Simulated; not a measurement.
# Levels of theory on AcTe (zincblende start)

The compound was started in one structure type and brought to zero pressure at each level (plane-wave PAW code unnamed, Gaussian smearing of 0.05 eV, scalar-relativistic unless SOC, spin–orbit coupling, is named).

The structure was built from a prototype; whether the compound forms in it isn't claimed.

The cell at PBEsol (neighbours within 15 % of each site's shortest distance, so a longer bond may be listed from one end only): The structure is cubic, space group F-43m (No. 216). Conventional cell: a = 7.372 Å, b = 7.372 Å, c = 7.372 Å, α = 90.00°, β = 90.00°, γ = 90.00°. Ac (site symmetry -43m) is surrounded by 4 Te at 3.19 Å. Te (site symmetry -43m) is surrounded by 4 Ac at 3.19 Å.

```tsv
level	cutoff (eV)	k-mesh	final group	a (Å)	V (Å³/atom)	gap (eV)	B0 (GPa)	E_f (eV/atom)
PBEsol	600	8×8×8	F-43m	7.372	50.07	metal	35	-0.89
PBE	600	8×8×8	F-43m	7.473	52.16	metal	32	-0.97
```

Task: What does r²SCAN (600 eV, 8×8×8 mesh) give?

Result: final group F-43m, a (Å) 7.472, V (Å³/atom) 52.16, gap (eV) metal, B0 (GPa) 34, E_f (eV/atom) -1.22.

Volumes against PBE: PBEsol −4.0 %, r²SCAN 0.0 %. PBEsol < PBE is the usual order of volumes: a stronger gradient correction lowers the energy of inhomogeneous, expanded densities and so lengthens the bonds (here 1.4 % in length from PBEsol to PBE, a third of the change in volume). Of these two, the larger cell is the softer: stretching the PBEsol crystal to the PBE volume along its own (Murnaghan) curve would take its modulus to B0 (V0/V)^B0′ = 35 × (50.07/52.16)^4.1 = 30 GPa, against 32 GPa found, so volume alone would soften it more than is found. The formation energy spans 0.33 eV/atom over the functionals (r²SCAN lowest, PBEsol highest); the spread holds the functional's effect on the elements as well as on the compound.

Spin–orbit coupling is left out, which matters for the heaviest elements here. The PAW datasets were made for PBE. E_f is the formation energy from the elements run alike, at 0 K, without zero-point energy or dispersion between the molecules, chains or layers of the solid elements; it is good to about 0.01 eV/atom as a calculation.

All runs used the PAW datasets of the set soft_2.

Wall times with 2 atoms in the input, where recorded: PBEsol single point (5 runs), 4.1 to 18 s each on 4 threads (processor not recorded); PBE single point (8 runs), 6.5 to 46 s each on 2 threads of Arm Neoverse V1; r2SCAN single point (6 runs), 11 to 72 s each on 2 threads (processor not recorded). Each time covers all that its run computed. Some hosts were shared, so the times are rough. The program was a development build.
